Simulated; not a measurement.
Input:

MoCl₅:
```yaml
crystal:
  lattice:
    - [6.19714, 0.00000, 0.00000]
    - [2.95963, 2.69968, -8.40552]
    - [2.99208, 5.95880, 0.00000]
  atoms:
    - { symbol: Mo, position: [0.89976, 0.71801, 0.99437] }
    - { symbol: Mo, position: [0.10024, 0.28199, 0.00563] }
    - { symbol: Cl, position: [0.76216, 0.45603, 0.22991] }
    - { symbol: Cl, position: [0.23784, 0.54397, 0.77009] }
    - { symbol: Cl, position: [0.87870, 0.35061, 0.77777] }
    - { symbol: Cl, position: [0.12130, 0.64939, 0.22223] }
    - { symbol: Cl, position: [0.57015, 0.83929, 0.23181] }
    - { symbol: Cl, position: [0.42985, 0.16071, 0.76819] }
    - { symbol: Cl, position: [0.92332, 0.06783, 0.25507] }
    - { symbol: Cl, position: [0.07668, 0.93217, 0.74493] }
    - { symbol: Cl, position: [0.70195, 0.73937, 0.76515] }
    - { symbol: Cl, position: [0.29805, 0.26063, 0.23485] }
```
The run is spin-polarised.

This is the PBEsol-relaxed structure.

Question: All from plane-wave PAW PBEsol, unless another level is named. Predict the magnetic order.

Answer: ferromagnetic.

Space group P-1. The workflow started from a Materials Project entry (that database holds measured and hypothetical structures alike); the Crystallography Open Database files this formula in space group No. 2, but the cells were not matched. Its standing as an ambient phase is unchecked. The cell was relaxed with PBEsol under the symmetry of its start; its stability against distortions is not shown here. Spin order of the final state: ferromagnetic, chosen from 2 collinear starts compared on coarse meshes (ties went to the first, and starts can fall back to one state), not a proven ground state. No Hubbard U is applied. A crystal of weakly bound molecules computed without a dispersion correction: the cell and the soft elastic constants depend strongly on that.

Potentials: the later of the program's two PAW sets.
